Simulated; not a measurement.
Consider the following.

AlCo₂Si₂:
Space group P-3m1 (No. 164); a = 3.894 Å, b = 3.894 Å, c = 4.583 Å, α = 90.00°, β = 90.00°, γ = 120.00°

```json
[
 {"atom": "Al", "site": "1a", "symmetry": "-3m.", "x": "0.0000", "y": "0.0000", "z": "0.0000"},
 {"atom": "Co", "site": "2d", "symmetry": "3m.", "x": "0.6667", "y": "0.3333", "z": "0.1618"},
 {"atom": "Si", "site": "2d", "symmetry": "3m.", "x": "0.3333", "y": "0.6667", "z": "0.3482"}
]
```

This is the r²SCAN-relaxed structure.

Q: All from r²SCAN (plane waves, PAW), unless another level is named. Estimate the electronic character.

A: metallic (no gap).

Q: And the formation energy from the elements (no fitted shifts)?

A: -0.45 eV/atom.

Q: And the density of states at the Fermi level?

A: 0.28 states/eV per atom (mean over ±0.08 eV).

The workflow started from a Materials Project entry (that database holds measured and hypothetical structures alike); the Crystallography Open Database copy checked does not list it. Whether it is the stable phase at ambient conditions was not checked. The cell was relaxed with r²SCAN under the symmetry of its start; its stability against distortions is not shown here. No spin polarisation was allowed. The references are the lowest solids computed at this level, not always the standard phases.

Potentials: the later of the program's two PAW sets.
